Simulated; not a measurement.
Input file for the program:

Input:
```yaml
crystal:
  lattice:
    - [2.8927488181, 0.0, 0.0]
    - [-1.4463744091, 2.5051939633, 0.0]
    - [0.0, 0.0, 9.4149133045]
  atoms:
    - { symbol: Ag, position: [0.0, 0.0, 0.0] }
    - { symbol: Ag, position: [0.0, 0.0, 0.5] }
    - { symbol: Ag, position: [0.3333333333, 0.6666666667, 0.25] }
    - { symbol: Ag, position: [0.6666666667, 0.3333333333, 0.75] }
kpoints:
  mp_grid: { grid: [16, 16, 5] }
  band_path:
    path:
      - [[0.0, 0.0, 0.0], [0.5, 0.0, 0.0], [0.3333333333, 0.3333333333, 0.0], [0.0, 0.0, 0.0], [0.0, 0.0, 0.5], [0.5, 0.0, 0.5], [0.3333333333, 0.3333333333, 0.5], [0.0, 0.0, 0.5]]  # Γ-M-K-Γ-A-L-H-A
      - [[0.5, 0.0, 0.5], [0.5, 0.0, 0.0]]  # L-M
      - [[0.3333333333, 0.3333333333, 0.5], [0.3333333333, 0.3333333333, 0.0]]  # H-K
    npoints: 12
hamiltonian:
  xc: r2scan
  dispersion: d4
  pseudopotentials: { kind: paw }
scf:
  n_extra_bands: 8
  convergence: { dr2_threshold: 0.0000000001 }
  occupations: { method: gaussian, width: 0.1 }
checkpoint: { write: metal.run }
output:
  forces: true
  stress: true
  eigenvalues: true
  cutoff_correction: 700 eV
  dos:
    e_range: [-15.0, 12.0]
    de: 0.05
    nscf_kmesh: { grid: [25, 25, 7] }
    projected: { site_lists: { cell: [Ag] } }
```

Output (shortened):

```
Pseudopotential: Ag, paw, valence charge 19
Functional definition: r2SCAN
Crystal: 4 atoms, lattice volume = 68.229 Å³
Basis set: ecut = 500 eV, 1703 PW (Γ), exchange–correlation on 96×96×288 points (64 copies of the dense FFT grid, shifted against one another)
Bands: 46, of which v1, the nominal top of the filled ones, is band 38 counted from 1 (37 counted from 0)
Symmetry: 24 space group operations
Space group: P63/mmc (ITA 194), of the structure as read, at distance tolerance 4.1e-5 Å
k-points: 90 of 1280
SCF iter   1: F=—  HF=-30416.566756 eV  |F-HF|=—  |Δ(HF+E_count)|=         —  Δρ=1.12e-2  dr2=7.91e-2  dr2_τ=2.22e-3  ethr=1.77e-3  ⟨swp⟩=5.5  Hψ=13295  notcnv=0  defer=108
preconditioner: auto → Kerker (q_TF=auto, 2.778 Å⁻¹)
SCF iter   2: F=—  HF=-30416.553298 eV  |F-HF|=—  |Δ(HF+E_count)|=   1.35e-2  Δρ=5.60e-3  dr2=1.53e-2  dr2_τ=1.86e-3  ethr=1.04e-4  ⟨swp⟩=2.2  Hψ=6735  notcnv=0  defer=127
SCF iter   3: F=—  HF=-30416.553754 eV  |F-HF|=—  |Δ(HF+E_count)|=   4.56e-4  Δρ=1.92e-3  dr2=2.22e-3  dr2_τ=7.83e-5  ethr=2.01e-5  ⟨swp⟩=1.0  Hψ=3974  notcnv=0  defer=127
SCF iter   4: F=—  HF=-30416.553920 eV  |F-HF|=—  |Δ(HF+E_count)|=   1.66e-4  Δρ=4.80e-4  dr2=7.78e-5  dr2_τ=1.02e-5  ethr=2.93e-6  ⟨swp⟩=2.0  Hψ=5758  notcnv=0  defer=127
SCF iter   5: F=—  HF=-30416.554028 eV  |F-HF|=—  |Δ(HF+E_count)|=   1.08e-4  Δρ=1.01e-4  dr2=6.88e-6  dr2_τ=3.51e-7  ethr=1.02e-7  ⟨swp⟩=2.2  Hψ=6346  notcnv=0  defer=127
SCF iter   6: F=—  HF=-30416.554053 eV  |F-HF|=—  |Δ(HF+E_count)|=   2.44e-5  Δρ=3.26e-5  dr2=5.90e-7  dr2_τ=2.40e-8  ethr=9.06e-9  ⟨swp⟩=2.0  Hψ=5898  notcnv=0  defer=127
SCF iter   7: F=—  HF=-30416.554054 eV  |F-HF|=—  |Δ(HF+E_count)|=   9.65e-7  Δρ=1.62e-5  dr2=1.44e-7  dr2_τ=1.07e-8  ethr=7.77e-10  ⟨swp⟩=2.0  Hψ=6129  notcnv=0  defer=127
SCF iter   8: F=—  HF=-30416.554054 eV  |F-HF|=—  |Δ(HF+E_count)|=   1.20e-7  Δρ=5.92e-6  dr2=2.07e-8  dr2_τ=6.48e-10  ethr=1.90e-10  ⟨swp⟩=2.0  Hψ=5930  notcnv=0  defer=127
SCF iter  10: F=-30416.554054 eV  HF=-30416.554054 eV  |F-HF|=6.55e-11  |Δ(HF+E_count)|=   1.28e-9  Δρ=3.00e-7  dr2=4.78e-11  dr2_τ=1.83e-12  ethr=1.00e-12  ⟨swp⟩=9.2  Hψ=17298  notcnv=0
SCF 1 converged in 10 iterations: F = -30416.554054 eV  dr2 = 4.78e-11
NSCF: frozen V_eff on 111 k-points
NSCF: frozen V_eff on 260 k-points
SCF converged after 10 iterations
Free energy (F): -30416.554054 eV
Harris-Foulkes:  -30416.554054 eV  (|F-HF|=6.55e-11)
Internal energy: -30416.547191 eV  (E = F + TS)
E sigma→0 (E₀):  -30416.550623 eV
Entropy (-TS):   -0.006862 eV (-1.716 meV/atom)
Estimated correction to a cutoff of 700 eV: -0.005737 eV
Fermi energy:    17.302858 eV
--- Per-component energies (eV) ---
  E_band       = -1017.578423
  E_kinetic    = 2113.157888
  E_local      = -8796.211855  (includes V_loc(G=0)·N_el)
  E_nonlocal   = 324.864334
  E_hartree    = 4013.130155
  E_xc         = -714.300931
  E_vxc        = -1052.355660  (∫ρ·V_xc dr)
  E_paw        = -15689.415407  (= ΣΔE_a)
  E_vpaw       = -1709.032867  (= ΣTr[D̂ρ^β])
  E_aug_tail   = 0.000246  (compensation charges beyond the density's cutoff)
  E_vtau       = 75.739770  (kinetic-family band-sum trace: ∫τ·v_τ [+ j·A + Jᵃ·Aᵃ] dr)
  E_ewald      = -11664.948397
  E_disp       = -0.785981  (pairwise vdW)
  E_core_change = -2.037243  (= ΣΔE_core)
  E_smearing   = -0.006862  (= −TS)
  E_closure    =  0.000000  (closes the sum)
  Σ components = -30416.554054   (vs F -30416.554054, Δ=0.00e0)
  [band-id]    e_kinetic+e_local+e_nonlocal+2·e_hartree+e_vxc+e_vpaw+e_augmentation_tail+e_vtau = -1017.577834   (vs E_band -1017.578423, Δ=5.89e-4)
--- Forces (eV/Å), atoms counted from 1 ---
  atom   1  Ag     0.00000000     0.00000000     0.00000000
  atom   2  Ag     0.00000000     0.00000000     0.00000000
  atom   3  Ag     0.00000000     0.00000000     0.00000000
  atom   4  Ag     0.00000000     0.00000000     0.00000000
  max |Σ_I F_I| component: 2.31e-18 eV/Å
--- Stress (GPa, compression-positive) ---
        0.007020       0.000000       0.000000
        0.000000       0.007020       0.000000
        0.000000       0.000000      -0.011730
  P = ⅓ Tr σ = 0.0008 GPa (0.008 kbar)
--- Band table (eV; the first three rows and the last of 90) ---
  k-point 0: bands = ["-77.3261", "-77.3197", "-77.3133", "-77.3069", "-40.0256", "-39.9429", "-39.9374", "-39.8777", "-39.8777", "-39.8675", "-39.8675", "-39.8608", "-39.8608", "-39.8539", "-39.8506", "-39.8506", "9.4036", "10.6151", "10.7448", "10.7479", …
  k-point 1: bands = ["-77.3257", "-77.3207", "-77.3123", "-77.3073", "-40.0214", "-39.9668", "-39.9135", "-39.8771", "-39.8771", "-39.8694", "-39.8694", "-39.8589", "-39.8589", "-39.8582", "-39.8512", "-39.8512", "9.4854", "10.4826", "10.6342", "10.8040", …
  k-point 2: bands = ["-77.3245", "-77.3227", "-77.3103", "-77.3085", "-40.0094", "-39.9905", "-39.8895", "-39.8753", "-39.8753", "-39.8726", "-39.8726", "-39.8704", "-39.8557", "-39.8557", "-39.8530", "-39.8530", "9.7231", "10.0849", "10.6867", "10.7561", …
  k-point 89: bands = ["-77.3066", "-77.3066", "-77.3002", "-77.3002", "-39.9864", "-39.9845", "-39.9808", "-39.9713", "-39.9576", "-39.9562", "-39.9422", "-39.9395", "-39.9088", "-39.9008", "-39.8966", "-39.8944", "11.1597", "11.1691", "11.4375", "11.5050", …
```

Cost: roughly 2.5 core-minutes on shared cores.

Space group P6_3/mmc (dhcp (α-La type)). The workflow started from a Materials Project entry (that database holds measured and hypothetical structures alike); the Crystallography Open Database files this formula in space group No. 194, but the cells were not matched. It is not the phase usual at ambient conditions (space group No. 225). The cell was relaxed with r²SCAN+D4 under the symmetry of its start; its stability against distortions is not shown here. No spin polarisation was allowed. The pairwise dispersion correction was not fitted to metals. Scalar-relativistic: spin–orbit coupling is off unless named, which matters more the heavier the elements.

Potentials: the later of the program's two PAW sets.

The program is a plane-wave DFT code.
